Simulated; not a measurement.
YN:
```cif
data_N2Y2
_chemical_formula_sum 'Y2 N2'
_space_group_name_H-M_alt 'P63/mmc'
_space_group_IT_number 194
_space_group_name_Hall '-P 6c 2c'
_cell_length_a 3.40244
_cell_length_b 3.40244
_cell_length_c 5.97144
_cell_angle_alpha 90.000
_cell_angle_beta 90.000
_cell_angle_gamma 120.000
loop_
_atom_site_label
_atom_site_type_symbol
_atom_site_symmetry_multiplicity
_atom_site_Wyckoff_symbol
_atom_site_fract_x
_atom_site_fract_y
_atom_site_fract_z
_atom_site_occupancy
Y1 Y 2 a 0.00000 0.00000 0.00000 1
N1 N 2 c 0.33333 0.66667 0.25000 1
```

Relaxed at zero pressure with r²SCAN in a plane-wave PAW code.

Problem. The volume is lowered by 9 % and shape and atoms relax at that volume. What pressure results, and how do the axes share the change?

Solution. 17.9 GPa; a -3.2 %, b -3.2 %, c -2.9 %; the energy rises by 69 meV/atom.

Problem. The gap sampled on the k-mesh is 0.66 eV before. And after?

Solution. 0.56 eV.

Problem. Give the new structure.

Solution. 
Space group P6₃/mmc (No. 194); a = 3.293 Å, b = 3.293 Å, c = 5.800 Å, α = 90.00°, β = 90.00°, γ = 120.00°

```tsv
atom	site	symmetry	x	y	z
Y	2a	-3m.	0.0000	0.0000	0.0000
N	2c	-6m2	0.3333	0.6667	0.2500
```

The phase is kept; no other phase was compared at this pressure.

Space group P6_3/mmc (NiAs type). A made-up cell: these elements were put on the sites of a structure type; the Crystallography Open Database copy checked does not list it. COD files the formula under space group No. 225, so this cell is another polymorph or a model. Whether it is the stable phase at ambient conditions was not checked. Symmetry was held in the r²SCAN relaxation; its stability against distortions is not shown here. No spin polarisation was allowed. The volume moved by -27 % from the start of the relaxation. Spin–orbit coupling is left out wherever it is not named.

Potentials: the later of the program's two PAW sets.
